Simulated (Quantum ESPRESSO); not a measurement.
Field gradients of SrCaS$_{2}$ from PBE PAW (JTH datasets; density from pw.x of a modified build of Quantum ESPRESSO, gradients reconstructed from it by a script). The input of pw.x:

```
&CONTROL
  calculation = 'scf'
  prefix = 'x'
  pseudo_dir = './pseudo'
  outdir = './out'
  tprnfor = .true.
/
&SYSTEM
  ibrav = 0
  nat = 4
  ntyp = 3
  ecutwfc = 40
  ecutrho = 160
  occupations = 'fixed'
  nbnd = 20
/
&ELECTRONS
  conv_thr = 1e-11
/
ATOMIC_SPECIES
Sr 87.620 Sr.GGA_PBE-JTH.UPF
Ca 40.078 Ca.GGA_PBE-JTH.UPF
S 32.060 S.GGA_PBE-JTH.UPF
CELL_PARAMETERS angstrom
    4.174070000000     0.000000000000     0.000000000000
    0.000000000000     4.174070000000     0.000000000000
    0.000000000000     0.000000000000     5.900900000000
ATOMIC_POSITIONS crystal
Sr     0.000000000000     0.000000000000     0.000000000000
Ca     0.500000000000     0.500000000000     0.500000000000
S      0.000000000000     0.000000000000     0.500000000000
S      0.500000000000     0.500000000000     0.000000000000
K_POINTS automatic
6 6 4 0 0 0
```
The cell comes from the Materials Project (a computed structure). It is SrCaS2 in P4/mmm; whether this form has been observed was not checked. Stability against distortions was not tested.

Vzz is the sum of three terms, each taken along its main axis: the smooth valence density, the ions (nucleus and frozen core) with the augmentation charges of all other spheres, and the all-electron minus smooth density in the atom's own sphere. The split hangs on the datasets.  Cores are frozen. Against all-electron runs on small test molecules, this scheme's |Vzz| missed by −3 % on S.

```tsv
site	smooth valence density	ions and other spheres	own sphere	Vzz (a.u.)
S1 (atom 3)	-0.049	0.029	[?]	[?]
S2 (atom 4)	0.048	-0.029	[?]	[?]
```

Complete the blanks.


- S1 (atom 3), own sphere: -0.243
- S1 (atom 3), Vzz (a.u.): -0.263
- S2 (atom 4), own sphere: 0.242
- S2 (atom 4), Vzz (a.u.): 0.262
